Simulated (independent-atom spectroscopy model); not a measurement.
X-ray reflectivity of Ni / SiC / InSb / SrTiO₃

Model calculation of the specular X-ray reflectivity by Parratt recursion with Névot-Croce roughness and Henke factors; no beam divergence or background; θ is the grazing angle of incidence, not 2θ. Photon energy 6930.3 eV; layers from the top.

```
 layer  density (g/cm³)  thickness (nm)  roughness of its top (nm)
    Ni             8.85            2.35                       0.52
   SiC             2.95            19.3                       0.69
  InSb             5.43            1.76                       0.59
SrTiO₃             5.12       substrate                       0.56
```

```tsv
θ (°)	log₁₀ R
0.1	-0.01
0.15	-0.01
0.2	-0.02
0.25	-0.03
0.3	-0.07
0.35	-0.30
0.4	-0.62
0.45	-1.25
0.5	-1.08
0.55	-1.10
0.6	-1.33
0.65	-1.59
0.7	-1.61
0.75	-1.60
0.8	-1.71
0.85	-1.93
0.9	-2.07
0.95	-2.08
1	-2.11
1.05	-2.25
1.1	-2.46
1.15	-2.57
1.2	-2.57
1.25	-2.62
1.3	-2.80
1.35	-3.03
1.4	-3.12
1.45	-3.10
1.5	-3.18
1.55	-3.42
1.6	-3.68
1.65	-3.70
1.7	-3.67
1.75	-3.81
1.8	-4.15
1.85	-4.39
1.9	-4.27
1.95	-4.27
2	-4.54
2.05	-4.97
```

The reflectivity stays below one half from 0.35° on. Away from its ends the grid shows 4 minima deeper than 0.02 in log₁₀ R, and log₁₀ R is -5.0 at 2.05°.
